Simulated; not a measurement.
A relaxation computed with an electronic-structure code, from input to last step.

```yaml
crystal:
  lattice:
    - [2.8148784584, 1.6251708356, 4.737113443]
    - [-2.8148784584, 1.6251708356, 4.737113443]
    - [0.0, -3.2503416714, 4.737113443]
  atoms:
    - { symbol: Ta, position: [0.5, 0.5, 0.5] }
    - { symbol: Ta, position: [0.0, 0.0, 0.0] }
    - { symbol: O, position: [0.1775, 0.3225, 0.75] }
    - { symbol: O, position: [0.75, 0.1775, 0.3225] }
    - { symbol: O, position: [0.3225, 0.75, 0.1775] }
    - { symbol: O, position: [0.8225, 0.6775, 0.25] }
    - { symbol: O, position: [0.25, 0.8225, 0.6775] }
    - { symbol: O, position: [0.6775, 0.25, 0.8225] }
basis:
  ecutwfc: 420
kpoints:
  mp_grid: { grid: [6, 6, 6] }
hamiltonian:
  xc: pbe
scf:
  occupations: { method: gaussian, width: 0.1 }
  lower_state_search: "off"
output:
  forces: true
  stress: true
  eigenvalues: true
relax:
  adjacent_minimum: "off"
  f_tol: 0.04
  max_steps: 70
  cell: { stress_tol: 0.4 }
```

```bash
dft run input.yaml --threads 1 --pin off --max-ram 2560MiB --backend cpu --events-out ev --progress --plain --runs-dir out
```

The calculation used DFT PBE, scalar-relativistic, plane waves, PAW.

Of 8 frames 8 are shown, positions in Å and forces in eV/Å; the SCF threshold varies from step to step. Steps run on the plane waves of an earlier cell, with a Pulay correction in the pressure. The basis is chosen afresh for the last frame, the zero of the energies, and at times for earlier ones too; energy and pressure step there, also at an unchanged geometry. Here that happened at step 6 (2 meV/atom, -0.3 GPa); the frames before carry an error of that size.

```xyz
8
Lattice="2.8149 1.6252 4.7371 -2.8149 1.6252 4.7371 0.0000 -3.2503 4.7371" Properties=species:S:1:pos:R:3:forces:R:3 pbc="T T T" step=1 free_energy_over_end_meV_per_atom=141.84 pressure_GPa=-16.66
Ta    0.0000    0.0000    7.1057    0.0000    0.0000    0.0000
Ta    0.0000    0.0000    0.0000    0.0000    0.0000    0.0000
O    -0.4082   -1.6252    5.9214    0.8820    0.0000    0.0000
O     1.6115    0.4591    5.9214   -0.4410    0.7639    0.0000
O    -1.2034    1.1661    5.9214   -0.4410   -0.7639    0.0000
O     0.4082    1.6252    8.2899   -0.8820    0.0000    0.0000
O    -1.6115   -0.4591    8.2899    0.4410   -0.7639    0.0000
O     1.2034   -1.1661    8.2899    0.4410    0.7639    0.0000
8
Lattice="2.7173 1.5688 4.5715 -2.7173 1.5688 4.5715 0.0000 -3.1376 4.5715" Properties=species:S:1:pos:R:3:forces:R:3 pbc="T T T" step=2 free_energy_over_end_meV_per_atom=27.73 pressure_GPa=4.79
Ta    0.0000    0.0000    6.8573    0.0000    0.0000    0.0000
Ta    0.0000    0.0000    0.0000    0.0000    0.0000    0.0000
O    -0.2977   -1.5688    5.7144    0.1176    0.0000    0.0000
O     1.5075    0.5266    5.7144   -0.0588    0.1018    0.0000
O    -1.2098    1.0422    5.7144   -0.0588   -0.1018    0.0000
O     0.2977    1.5688    8.0001   -0.1176    0.0000    0.0000
O    -1.5075   -0.5266    8.0001    0.0588   -0.1018    0.0000
O     1.2098   -1.0422    8.0001    0.0588    0.1018    0.0000
8
Lattice="2.7649 1.5963 4.6012 -2.7649 1.5963 4.6012 0.0000 -3.1926 4.6012" Properties=species:S:1:pos:R:3:forces:R:3 pbc="T T T" step=3 free_energy_over_end_meV_per_atom=12.20 pressure_GPa=-0.57
Ta    0.0000    0.0000    6.9018    0.0000    0.0000    0.0000
Ta    0.0000    0.0000    0.0000    0.0000    0.0000    0.0000
O    -0.2213   -1.5963    5.7515    0.1861    0.0000    0.0000
O     1.4931    0.6065    5.7515   -0.0931    0.1612    0.0000
O    -1.2718    0.9898    5.7515   -0.0931   -0.1612    0.0000
O     0.2213    1.5963    8.0521   -0.1861    0.0000    0.0000
O    -1.4931   -0.6065    8.0521    0.0931   -0.1612    0.0000
O     1.2718   -0.9898    8.0521    0.0931    0.1612    0.0000
8
Lattice="2.8203 1.6283 4.5814 -2.8203 1.6283 4.5814 0.0000 -3.2566 4.5814" Properties=species:S:1:pos:R:3:forces:R:3 pbc="T T T" step=4 free_energy_over_end_meV_per_atom=5.24 pressure_GPa=-4.15
Ta    0.0000    0.0000    6.8721    0.0000    0.0000    0.0000
Ta    0.0000    0.0000    0.0000    0.0000    0.0000    0.0000
O    -0.0650   -1.6283    5.7268    0.0763    0.0000    0.0000
O     1.4427    0.7579    5.7268   -0.0381    0.0660    0.0000
O    -1.3777    0.8704    5.7268   -0.0381   -0.0660    0.0000
O     0.0650    1.6283    8.0175   -0.0763    0.0000    0.0000
O    -1.4427   -0.7579    8.0175    0.0381   -0.0660    0.0000
O     1.3777   -0.8704    8.0175    0.0381    0.0660    0.0000
8
Lattice="2.7968 1.6147 4.5675 -2.7968 1.6147 4.5675 0.0000 -3.2294 4.5675" Properties=species:S:1:pos:R:3:forces:R:3 pbc="T T T" step=5 free_energy_over_end_meV_per_atom=-1.90 pressure_GPa=-0.27
Ta    0.0000    0.0000    6.8513    0.0000    0.0000    0.0000
Ta    0.0000    0.0000    0.0000    0.0000    0.0000    0.0000
O    -0.0100   -1.6147    5.7094    0.0083    0.0000    0.0000
O     1.4034    0.7987    5.7094   -0.0042    0.0072    0.0000
O    -1.3934    0.8161    5.7094   -0.0042   -0.0072    0.0000
O     0.0100    1.6147    7.9931   -0.0083    0.0000    0.0000
O    -1.4034   -0.7987    7.9931    0.0042   -0.0072    0.0000
O     1.3934   -0.8161    7.9931    0.0042    0.0072    0.0000
8
Lattice="2.7968 1.6147 4.5675 -2.7968 1.6147 4.5675 0.0000 -3.2294 4.5675" Properties=species:S:1:pos:R:3:forces:R:3 pbc="T T T" step=6 free_energy_over_end_meV_per_atom=0.13 pressure_GPa=-0.54
Ta    0.0000    0.0000    6.8513    0.0000    0.0000    0.0000
Ta    0.0000    0.0000    0.0000    0.0000    0.0000    0.0000
O    -0.0100   -1.6147    5.7094    0.0083    0.0000    0.0000
O     1.4034    0.7987    5.7094   -0.0042    0.0072    0.0000
O    -1.3934    0.8161    5.7094   -0.0042   -0.0072    0.0000
O     0.0100    1.6147    7.9931   -0.0083    0.0000    0.0000
O    -1.4034   -0.7987    7.9931    0.0042   -0.0072    0.0000
O     1.3934   -0.8161    7.9931    0.0042    0.0072    0.0000
8
Lattice="2.7943 1.6133 4.5632 -2.7943 1.6133 4.5632 0.0000 -3.2266 4.5632" Properties=species:S:1:pos:R:3:forces:R:3 pbc="T T T" step=7 free_energy_over_end_meV_per_atom=-0.13 pressure_GPa=-0.01
Ta    0.0000    0.0000    6.8448    0.0000    0.0000    0.0000
Ta    0.0000    0.0000    0.0000    0.0000    0.0000    0.0000
O    -0.0009   -1.6133    5.7040    0.0007    0.0000    0.0000
O     1.3976    0.8059    5.7040   -0.0004    0.0006    0.0000
O    -1.3967    0.8074    5.7040   -0.0004   -0.0006    0.0000
O     0.0009    1.6133    7.9857   -0.0007    0.0000    0.0000
O    -1.3976   -0.8059    7.9857    0.0004   -0.0006    0.0000
O     1.3967   -0.8074    7.9857    0.0004    0.0006    0.0000
8
Lattice="2.7943 1.6133 4.5632 -2.7943 1.6133 4.5632 0.0000 -3.2266 4.5632" Properties=species:S:1:pos:R:3:forces:R:3 pbc="T T T" step=8 free_energy_over_end_meV_per_atom=0.00 pressure_GPa=-0.02
Ta    0.0000    0.0000    6.8448    0.0000    0.0000    0.0000
Ta    0.0000    0.0000    0.0000    0.0000    0.0000    0.0000
O    -0.0009   -1.6133    5.7040    0.0007    0.0000    0.0000
O     1.3976    0.8059    5.7040   -0.0003    0.0006    0.0000
O    -1.3967    0.8074    5.7040   -0.0003   -0.0006    0.0000
O     0.0009    1.6133    7.9857   -0.0007    0.0000    0.0000
O    -1.3976   -0.8059    7.9857    0.0003   -0.0006    0.0000
O     1.3967   -0.8074    7.9857    0.0003    0.0006    0.0000
```

The start puts this composition into another compound's structure type, which needn't suit it. At the end the space group is Pm-3m (tolerance 0.05 Å).

It took 76 s on 1 thread of Arm Neoverse V2, on a shared host, peak memory 0.45 GiB.

The k mesh is coarse. Spin–orbit coupling is left out, which can shift energies with elements as heavy as these.